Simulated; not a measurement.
A short materials screen. A film clamped on a beam works by its effective transverse coefficient e₃₁,f, which adds the part that comes from the free strain along the normal.

The yardstick is AlN. c-oriented films; the sign of axis 3 is chosen so that e₃₃ is positive. Field 20 V/μm.

Levels of theory: e₃₁, e₃₃, C₁₃, C₃₃: r²SCAN, relaxed-ion tensors by finite strain, axis 3 along c; ε₃₃: r²SCAN, linear response at fixed cell.

Started from generated or typed cells, with no claim that the phase is known: 4H-AlN. Runs started from generated or typed cells of the structure named: ZnS; AlN; 2H-SiC. No claim is made that these are known or stable phases: CdZnO2 (P3m1, hP4). Spin–orbit coupling is left out unless named.

| crystal | e₃₁ (C/m²) | e₃₃ (C/m²) | C₁₃ (GPa) | C₃₃ (GPa) | ε₃₃ (static) |
|---|---|---|---|---|---|
| ZnS (wurtzite) | −0.15 | 0.16 | 45 | 152 | 8.77 |
| CdZnO2 (P3m1, hP4) | −0.51 | 1.01 | 101 | 206 | 10.8 |
| AgI (wurtzite) | −0.13 | 0.23 | 24 | 40 | 6.60 |
| AlN (wurtzite), reference | −0.58 | 1.49 | 105 | 385 | 9.12 |
| 4H-AlN | −0.43 | 0.98 | 90 | 434 | 8.51 |
| 2H-SiC | −0.13 | 0.32 | 49 | 574 | 10.7 |

Model: e₃₁,f = e₃₁ − e₃₃ C₁₃/C₃₃; d₃₃,f = e₃₃/C₃₃; stress = |e₃₁,f| × field; figure = e₃₁,f²/(ε₀ε₃₃) = e₃₁,f²/(0.008854 ε₃₃) in GPa.

Question: From the table, find e₃₁,f, d₃₃,f, film stress and harvesting figure for AgI.

Answer: 
- e₃₁,f = −0.13 − 0.23 × 24/40 = −0.268 C/m²
- d₃₃,f = 1000 × 0.23/40 = 5.8 pm/V
- film stress: |−0.268| × 20 = 5.4 MPa
- harvesting figure: (−0.268)²/(0.008854 × 6.60) = 1.2 GPa

Question: Which order results for harvesting figure (highest first)?

Answer: The same steps for every row:

| crystal | e₃₁,f (C/m²) | d₃₃,f (pm/V) | film stress (MPa) | harvesting figure (GPa) |
|---|---|---|---|---|
| ZnS (wurtzite) | −0.197 | 1.1 | 3.9 | 0.50 |
| CdZnO2 (P3m1, hP4) | −1.005 | 4.9 | 20 | 11 |
| AgI (wurtzite) | −0.268 | 5.8 | 5.4 | 1.2 |
| AlN (wurtzite), reference | −0.986 | 3.9 | 20 | 12 |
| 4H-AlN | −0.633 | 2.3 | 13 | 5.3 |
| 2H-SiC | −0.157 | 0.56 | 3.1 | 0.26 |

By harvesting figure (highest first): AlN (12 ± 2.8) ≈ CdZnO2 (P3m1, hP4) (11 ± 2.5), 4H-AlN (5.3 ± 1.3), AgI (1.2 ± 0.29), ZnS (0.50 ± 0.12), 2H-SiC (0.26 ± 0.065). The ± follows from allowances picked for this note (e₃₁ 12 %, e₃₃ 12 %, C₁₃ 5 %, C₃₃ 5 %, ε₃₃ 8 %, 12 % for the model), carried to first order and added in quadrature; ≈ joins neighbours closer than their two ± added in quadrature. 0 of the 5 others clearly beat the reference on this figure.

Question: How does film stress vary with ε₃₃ across these crystals?

Answer: The usual expectation is that film stress rises with ε₃₃ (soft polar modes raise the permittivity and the piezoelectric response together, so good actuators are often poor sensors). These rows show no such trend (rank correlation 0.20 over 6 rows); without 2H-SiC it is 0.67.

Single-domain 0 K values; domain walls add much in ferroelectric films. Where several phases of a formula are at hand, those over 0.1 eV/atom above the lowest were not drawn (by r²SCAN where it compared them, else by the largest value; a layered or molecular lowest phase counts only with a dispersion term); other phases could lie lower still. Values belong to the structures named, which need not be the stable ones; other polymorphs differ. The rows are a sample and no shortlist: familiar crystals first, some related and some not, whatever their agreement with measurement; tables with many equal figures were not kept. Limits of the draw: polar uniaxial crystals, |e₃₃| over 0.1 C/m², ε₃₃ under 300; no unfamiliar magnets, and cubic perovskites only if shown or known to be stable. As a rule kept out of such tables: 4f compounds, open-shell compounds run without a Hubbard term, cells found unstable in the tests at hand, cells close to a higher symmetry, and runs set to a pressure or over 12 % in volume from the crystal's fullest run.
